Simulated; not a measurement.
GaSb4 and its competing phases

Method: DFT PBE, scalar-relativistic, plane waves, PAW. All cells share a 420 eV cutoff and Γ-centred k meshes spaced at most about 0.3 Å⁻¹ (about 0.25 or finer for metals, 2π included). No spin polarisation.

Energies over the elements count from the elements' standard structures at the same level, with no fitted energy shifts.

Temperature and zero-point effects are left out. Spin–orbit coupling, which can matter for Sb, is left out.

The competitors are the elements and 3 reference phases of this chemical system (from databases or known types: Ga3Sb, GaSb, GaSb3), relaxed at the same level; other known phases may be missing.

The candidate was reached from: CrGa4 type (Im-3m).

```
Ga Sb
1.0
    -3.33836    3.33836    3.33836
     3.33836   -3.33836    3.33836
     3.33836    3.33836   -3.33836
Ga Sb
1 4
Direct
  0.00000 0.00000 0.00000
  0.00000 0.00000 0.50000
  0.00000 0.50000 0.00000
  0.50000 0.00000 0.00000
  0.50000 0.50000 0.50000
```

Q: Is it stable, and against what?

A: Not stable. Its formation energy is 0.230 eV/atom. The lowest competing mixture at this composition is this:

```tsv
phase	space group	source	share of atoms	ΔE_f (eV/atom)
Sb	-	element	0.6000	-0.0015
GaSb	F-43m (No. 216)	COD	0.4000	-0.166
```

The lowest database cell of Sb (-0.0015) lies slightly below the reference, hence the non-zero entry.

The mixture lies at -0.067 eV/atom, and the candidate lies 0.30 eV/atom above it. The candidate matches no cell in the subsets of the Crystallography Open Database and the Materials Project at hand. A phase this far over the hull is unlikely to be made.
